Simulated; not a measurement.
Q: WO3 in space group P2_1/c (No. 14; W on 4e, O on 4e, O on 4e, O on 4e) is relaxed with the unnamed program at the LDA level (PAW). What lattice parameters of the conventional cell result?

A: a = 5.243 Å, b = 5.174 Å, c = 7.633 Å, β = 91.4°.

Q: Give the free coordinates with the occupied sites.

A: In one choice of origin and axes:

```
atom  site  symmetry       x       y       z
----  ----  --------  ------  ------  ------
W       4e         1  0.7459  0.2341  0.2177
O       4e         1  0.4554  0.0390  0.2220
O       4e         1  0.2517  0.6947  0.0082
O       4e         1  0.0367  0.4596  0.2781
```

Q: Is it a metal or does it have a gap at this level?

A: A gap of 1.71 eV, indirect.

The first step of the workflow began from a Materials Project structure, measured or hypothetical; the Crystallography Open Database files this formula in space group No. 14, but the cells were not matched. Whether it is the stable phase at ambient conditions was not checked. Symmetry was held in the LDA relaxation; whether a distortion lowers the energy is not shown. No spin polarisation was allowed. No Hubbard U is applied. Spin–orbit coupling is left out wherever it is not named.

Potentials: the later of the program's two PAW sets.
